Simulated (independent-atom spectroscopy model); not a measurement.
**Photoelectron survey of HoSb₂**

Material: HoSb₂, density 8.939 g/cm³ (from a cell in the Crystallography Open Database). Simulated survey. Each area is atoms × Dirac-Hartree-Slater cross section × dipole angular factor (unpolarised light) × TPP-2M mean free path, with flat transmission and tabulated elemental binding energies, so there are no chemical shifts. The TPP-2M gap parameter is set to 0, which shortens the paths if the solid is an insulator. Listed are full shells bound by more than 14 eV, with kinetic energy above 150 eV and area above 1 % of the strongest (a doublet is listed only if both partners pass the cuts on binding and kinetic energy, and then whole if its stronger partner passes 1 %); Auger lines and the 2s levels of N, O and F are left out, and shallow levels are bands in real solids.

Conditions: photon energy 1486.7 eV, 45° between source and analyser.

| binding energy (eV) | assignment | relative intensity |
| --- | --- | --- |
| 24.1 | Ho 5p3/2 | 2.2 |
| 30.8 | Ho 5p1/2 | 1.1 |
| 32.1 | Sb 4d5/2 | 15.5 |
| 33.3 | Sb 4d3/2 | 10.7 |
| 49.3 | Ho 5s | 1.1 |
| 95.6 | Sb 4p | 21.9 |
| 153.2 | Sb 4s | 6.0 |
| 160.0 | Ho 4d | 46.7 |
| 308.2 | Ho 4p3/2 | 14.7 |
| 343.5 | Ho 4p1/2 | 6.4 |
| 432.4 | Ho 4s | 4.9 |
| 528.2 | Sb 3d5/2 | 100.0 |
| 537.5 | Sb 3d3/2 | 68.6 |
| 766.4 | Sb 3p3/2 | 47.5 |
| 812.7 | Sb 3p1/2 | 22.1 |
| 940.0 | Sb 3s | 12.6 |
